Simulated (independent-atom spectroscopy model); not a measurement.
# X-ray fluorescence of K₃HS₂O₈

Material: K₃HS₂O₈, density 2.452 g/cm³ (from a DFT-relaxed cell). Calculated with the Sherman equation for a thick sample under monochromatic light: primary fluorescence only, ideal detector. Only a fixed set of main lines is modelled (Kα, Kβ; from Sc Lℓ, Lη, Lα, Lβ1-4,6,15, Lγ1-3; from Gd Mα and Mβ, which are rough), and Siegbahn partners within 80 eV are merged at their weighted mean. Lines under 1 keV or 0.3 % are left out.

Input settings:

```yaml
task: "xrf"
elements: ["K", "H", "S", "O"]
counts: [3, 1, 2, 8]
density: 2.452   # g/cm^3
photon_energy: 8.048   # keV
incidence_angle: 45   # deg
take_off_angle: 45   # deg
```

Conditions: 8.048 keV photons, incidence 45°, take-off 45° from the surface.

```tsv
energy (keV)	assignment	relative intensity	depth (μm)
2.307	S Kα1,2	18.1	5.9
2.464	S Kβ1,3	1.3	6.8
3.313	K Kα1,2	100.0	6.8
3.590	K Kβ1,3	13.7	8.1
```

The depth is the 1/e sampling depth of each line in this geometry.

No peak is listed for H, O: its lines are not excited, lie outside the range or fall under the cut.
